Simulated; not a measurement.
Input file for the program:

Input:
```yaml
crystal:
  lattice:
    - [1.463583, -4.225, 0.0]
    - [1.463583, 4.225, 0.0]
    - [0.0, 0.0, 26.0]
  periodic: [true, true, false]
  atoms:
    - { symbol: B, position: [0.8, 0.2, 0.5] }
    - { symbol: B, position: [0.6, 0.4, 0.5] }
    - { symbol: B, position: [0.4, 0.6, 0.5] }
    - { symbol: B, position: [0.2, 0.8, 0.5] }
kpoints:
  mp_grid: { grid: [10, 10, 1] }
hamiltonian:
  xc: r2scan
  dispersion: d4
  pseudopotentials: { kind: paw }
scf:
  occupations: { method: gaussian, width: 0.05 }
relax:
  f_tol: 0.02
  max_steps: 150
  cell: {}
output:
  eigenvalues: true
```

Output (shortened):

```
Pseudopotential: B, paw, valence charge 3
Functional definition: r2SCAN
Crystal: 4 atoms, lattice volume = 321.549 Å³
Basis set: ecut = 500 eV, 8185 PW (Γ), exchange–correlation on 144×144×768 points (64 copies of the dense FFT grid, shifted against one another)
Bands: 10, of which v1, the nominal top of the filled ones, is band 6 counted from 1 (5 counted from 0)
Symmetry: 8 space group operations
Space group: Cmmm (ITA 65), of the structure as read, at distance tolerance 6.9e-5 Å
k-points: 31 of 100
SCF 1 converged in 6 iterations: F = -624.392538 eV  dr2 = 8.68e-8
relax step   1: F+E_penalty+E_count = -624.39253806 eV  Δ(F+E_penalty+E_count) = +0.000e0 eV  max|allowed force component| = 1.577e0 eV/Å  Δτ_max = 0.0000 Å  P = -1.945 N/m  Ω = 321.549 Å³  fix = [c, alpha, beta]  reactions: c +0.000 N/m  (6 SCF iters, dr2 …
Crystal: 4 atoms, lattice volume = 318.165 Å³
Basis set: ecut = 500 eV, 8073 PW (Γ), exchange–correlation on 144×144×768 points (64 copies of the dense FFT grid, shifted against one another)
SCF 2 converged in 6 iterations: F = -624.459434 eV  dr2 = 1.59e-8
relax step   2: F+E_penalty+E_count = -624.45943447 eV  Δ(F+E_penalty+E_count) = -6.690e-2 eV  max|allowed force component| = 6.837e-1 eV/Å  Δτ_max = 0.0190 Å  P = -0.953 N/m  Ω = 318.165 Å³  energy of the carried Pulay correction = +1.565e-5 eV  fix = [c, …
Crystal: 4 atoms, lattice volume = 315.271 Å³
Basis set: ecut = 500 eV, 7917 PW (Γ), exchange–correlation on 144×144×768 points (64 copies of the dense FFT grid, shifted against one another)
the search or the solves at the SCF's close seem to have found levels that the self-consistency loop had missed (the run counts 1) …
SCF 3 converged in 5 iterations: F = -624.490742 eV  dr2 = 1.37e-7
relax step   3: F+E_penalty+E_count = -624.49074213 eV  Δ(F+E_penalty+E_count) = -3.131e-2 eV  max|allowed force component| = 3.570e-1 eV/Å  Δτ_max = 0.0186 Å  P = -0.020 N/m  Ω = 315.271 Å³  energy of the carried Pulay correction = +2.917e-5 eV  fix = [c, …
Crystal: 4 atoms, lattice volume = 314.814 Å³
Basis set: ecut = 500 eV, 7941 PW (Γ), exchange–correlation on 144×144×768 points (64 copies of the dense FFT grid, shifted against one another)
SCF 4 converged in 5 iterations: F = -624.495261 eV  dr2 = 2.07e-7
relax step   4: F+E_penalty+E_count = -624.49526142 eV  Δ(F+E_penalty+E_count) = -4.519e-3 eV  max|allowed force component| = 1.066e-1 eV/Å  Δτ_max = 0.0165 Å  P = +0.407 N/m  Ω = 314.814 Å³  energy of the carried Pulay correction = +3.131e-5 eV  fix = [c, …
Crystal: 4 atoms, lattice volume = 315.772 Å³
Basis set: ecut = 500 eV, 7949 PW (Γ), exchange–correlation on 144×144×768 points (64 copies of the dense FFT grid, shifted against one another)
SCF 5 converged in 5 iterations: F = -624.496365 eV  dr2 = 2.85e-8
relax step   5: F+E_penalty+E_count = -624.49636525 eV  Δ(F+E_penalty+E_count) = -1.104e-3 eV  max|allowed force component| = 9.892e-3 eV/Å  Δτ_max = 0.0037 Å  P = -0.022 N/m  Ω = 315.772 Å³  energy of the carried Pulay correction = +2.682e-5 eV  fix = [c, …
Crystal: 4 atoms, lattice volume = 315.772 Å³
Mixer restart at iter 5: flushing history
SCF 6 converged in 6 iterations: F = -624.496342 eV  dr2 = 1.93e-12
relax step   6: F+E_penalty+E_count = -624.49634246 eV  Δ(F+E_penalty+E_count) = +2.279e-5 eV  max|allowed force component| = 9.824e-3 eV/Å  Δτ_max = 0.0000 Å  P = -0.023 N/m  Ω = 315.772 Å³  fix = [c, alpha, beta]  reactions: c +0.000 N/m  stress off target …
SCF converged after 6 iterations
Stability not checked: this state was not tested for a lower state beside it, because too few of the mixer's solves of this state at the end of the SCF gave a …
an eigenvalue changed by more than its tolerance at an iteration that met the thresholds in force, so the SCF went on 2 times, its first undamped step at …
Free energy (F): -624.496342 eV
Harris-Foulkes:  -624.496342 eV  (|F-HF|=0.00e0)
Internal energy: -624.494462 eV  (E = F + TS)
E sigma→0 (E₀):  -624.495402 eV
Entropy (-TS):   -0.001881 eV (-0.470 meV/atom)
Fermi energy:    -4.838299 eV
--- Per-component energies (eV) ---
  E_band       = -139.597223
  E_kinetic    = 192.291421
  E_local      = -6479.711148  (includes V_loc(G=0)·N_el)
  E_nonlocal   = 46.869834
  E_hartree    = 3132.892152
  E_xc         = -122.806904
  E_vxc        = -161.644751  (∫ρ·V_xc dr)
  E_paw        = -320.518108  (= ΣΔE_a)
  E_vpaw       = -11.418090  (= ΣTr[D̂ρ^β])
  E_aug_tail   = -0.000007  (compensation charges beyond the density's cutoff)
  E_vtau       = 8.231211  (kinetic-family band-sum trace: ∫τ·v_τ [+ j·A + Jᵃ·Aᵃ] dr)
  E_ewald      = 2926.682072
  E_disp       = -0.120006  (pairwise vdW)
  E_core_change = -0.073768  (= ΣΔE_core)
  E_smearing   = -0.001881  (= −TS)
  E_closure    =  0.000000  (closes the sum)
  Σ components = -624.496342   (vs F -624.496342, Δ=0.00e0)
--- Forces (eV/Å), atoms counted from 1 ---
  atom   1  B      0.00000000     0.00951987     0.00000000
  atom   2  B      0.00000000     0.00982395     0.00000000
  atom   3  B      0.00000000    -0.00982395     0.00000000
  atom   4  B      0.00000000    -0.00951987     0.00000000
  max |Σ_I F_I| component: 1.73e-18 eV/Å
--- 2D stress c σ (N/m, compression-positive) ---
       -0.027425       0.000000       0.000000
        0.000000      -0.017602       0.000000
        0.000000       0.000000       0.000000
  P = ½ c Tr σ = -0.0225 N/m
--- Band table (eV; the first three rows and the last of 31) ---
  k-point 0: bands = ["-19.7902", "-12.8234", "-12.1177", "-10.1879", "-9.7771", "-3.9605", "-1.6623 (-1.6623°)", "-0.7444 (-0.7447°)", "-0.6888", "0.0932"]
  k-point 1: bands = ["-19.6580", "-13.0910", "-11.7907", "-10.1071", "-9.9930", "-4.9716", "-1.9038", "-0.5345 (-0.5348°)", "-0.2023", "0.3101"]
  k-point 2: bands = ["-19.2643", "-13.5264", "-11.7486", "-10.2437", "-9.4108", "-6.7529", "-2.1417", "0.0608 (0.0605°)", "0.6716", "0.9125"]
  k-point 30: bands = ["-19.3347", "-15.7060", "-10.2297", "-9.1936", "-7.8117", "-6.1306", "-2.6174", "-1.2331", "1.1887", "1.2643"]
  ° read free of the cell's end (the report's vacuum.weakly_bound_levels)
--- Relaxed structure (5 steps of the walk, 5 accepted, 1 SCFs on fresh bases) ---
  F+E_penalty+E_count = -624.49634246 eV   max|allowed force component| = 9.824e-3 eV/Å   (the final SCF, on the basis selected at the relaxed cell)
  cell:  # Å, volume = 315.7719 Å³
    - [1.4479047668053804, -4.19401697485816, 0.0]
    - [1.4479047668053804, 4.19401697485816, 0.0]
    - [0.0, 0.0, 26.0]
  atoms:
    - { symbol: B, position: [0.7953498450663249, 0.20465015493367533, 0.5] }
    - { symbol: B, position: [0.5960934741590739, 0.4039065258409262, 0.5] }
    - { symbol: B, position: [0.4039065258409262, 0.5960934741590739, 0.5] }
    - { symbol: B, position: [0.20465015493367533, 0.7953498450663249, 0.5] }
```

Cost: about 3 core-minutes (a rough figure) on shared cores.

The layer was typed in or built on a layer type; whether it exists free-standing was not checked. It is flat by the symmetry kept. The cell was relaxed with r²SCAN+D4 under the symmetry of its start; whether a distortion lowers the energy is not shown.

Potentials: the later of the program's two PAW sets.

The program is a plane-wave DFT code.
